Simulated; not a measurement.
AlC₂N:
```cif
data_C6Al3N3
_chemical_formula_sum 'Al3 N3 C6'
_space_group_name_H-M_alt 'R3m :H'
_space_group_IT_number 160
_space_group_name_Hall 'R 3 -2"'
_cell_length_a 2.93755
_cell_length_b 2.93755
_cell_length_c 14.34725
_cell_angle_alpha 90.000
_cell_angle_beta 90.000
_cell_angle_gamma 120.000
loop_
_atom_site_label
_atom_site_type_symbol
_atom_site_symmetry_multiplicity
_atom_site_Wyckoff_symbol
_atom_site_fract_x
_atom_site_fract_y
_atom_site_fract_z
_atom_site_occupancy
Al1 Al 3 a 0.00000 0.00000 0.00161 1
N1 N 3 a 0.00000 0.00000 0.86885 1
C1 C 3 a 0.00000 0.00000 0.48702 1
C2 C 3 a 0.00000 0.00000 0.39249 1
```
(The calculation used a cell of 4 atoms; values per cell refer to that cell.)

Relaxed at zero pressure with PBEsol in a plane-wave PAW code.

Q: The volume is lowered by 9 % and shape and atoms relax at that volume. What pressure results, and how do the axes share the change?

A: 19.1 GPa; a -3.9 %, b -3.9 %, c -1.5 %; the energy rises by 44 meV/atom.

Q: Give the new structure.

A: 
Space group R3m, hexagonal axes (No. 160); a = 2.8240 Å, b = 2.8240 Å, c = 14.1269 Å, α = 90.00°, β = 90.00°, γ = 120.00°

```json
[
 {"atom": "Al", "site": "3a", "symmetry": "3m", "x": "0.0000", "y": "0.0000", "z": "0.0002"},
 {"atom": "N", "site": "3a", "symmetry": "3m", "x": "0.0000", "y": "0.0000", "z": "0.8686"},
 {"atom": "C", "site": "3a", "symmetry": "3m", "x": "0.0000", "y": "0.0000", "z": "0.4881"},
 {"atom": "C", "site": "3a", "symmetry": "3m", "x": "0.0000", "y": "0.0000", "z": "0.3931"}
]
```

The phase is kept; no other phase was compared at this pressure.

The start of the workflow was typed in or built on a structure type; neither database checked (COD, Materials Project) lists it. Its standing as an ambient phase is unchecked. The PBEsol relaxation kept the symmetry of its start. At this level the phase is dynamically unstable (imaginary phonons). Its formation energy is positive at this level, so the cell may be metastable or incomplete.

Potentials: the earlier of the program's two PAW sets. The files were generated under PBE; for other functionals the program regenerates the frozen cores, and for LDA and PBEsol the local potential too.
